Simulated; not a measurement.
Relaxed-ion elastic tensor of ScAu (CsCl type, space group No. 221) in GPa (Voigt order), DFT-PBEsol with PAW potentials; density 10.62 g/cm³, 18.91 Å³ per atom.

```
 150  99.7  99.7   0.0   0.0   0.0
99.7   150  99.7   0.0   0.0   0.0
99.7  99.7   150   0.0   0.0   0.0
 0.0   0.0   0.0  54.5   0.0   0.0
 0.0   0.0   0.0   0.0  54.5   0.0
 0.0   0.0   0.0   0.0   0.0  54.5
```

**Question.** Is the crystal mechanically stable?

**Answer.** Yes: the smallest eigenvalue of C is 50.4 GPa.

**Question.** Work out the Voigt, Reuss and Hill averages.

**Answer.** K_V = 116, K_R = 116, K_H = 116; G_V = 42.7, G_R = 37.2, G_H = 40.0 GPa.

**Question.** Give Young's modulus, Poisson's ratio, Pugh's ratio and the universal anisotropy index.

**Answer.** E = 9KG/(3K + G) = 108 GPa; ν = 0.35; K/G = 2.91 (ductile by the Pugh limit of 1.75); A_U = 5G_V/G_R + K_V/K_R − 6 = 0.75.

**Question.** Estimate the sound speeds and the Debye temperature.

**Answer.** v_l = √((K + 4G/3)/ρ) = 4000 m/s, v_t = √(G/ρ) = 1940 m/s, mean 2180 m/s; Θ = (h/k)(3n/4πV)^(1/3) v_m = 244 K.

**Question.** Give the Zener ratio and Young's modulus along [100], [110] and [111].

**Answer.** A = 2C44/(C11 − C12) = 2.16; 1/E = S11 − 2(S11 − S12 − S44/2)Γ with Γ = 0, 1/4, 1/3 gives 70.4, 113, 141 GPa.

**Question.** Solve the Christoffel equation for the three sound speeds along [100], [110], [111].

**Answer.** Eigenvalues of C_ijkl n_j n_l equal ρv². In km/s, slowest first: [100] 2.26, 2.26, 3.76; [110] 1.54, 2.26, 4.11; [111] 1.81, 1.81, 4.22.

Space group Pm-3m (CsCl type). The workflow started from a Materials Project entry (that database holds measured and hypothetical structures alike); the Crystallography Open Database files this formula in space group No. 221, but the cells were not matched. Its standing as an ambient phase is unchecked. Symmetry was held in the PBEsol relaxation; of distortions, only those at the zone centre were tested. The run is not spin-polarised. As this level gives no gap, shear constants depend on the k-mesh and smearing (Fermi–Dirac, 0.1 eV here). Scalar-relativistic: spin–orbit coupling is off unless named, which matters more the heavier the elements.

Potentials: the later of the program's two PAW sets.
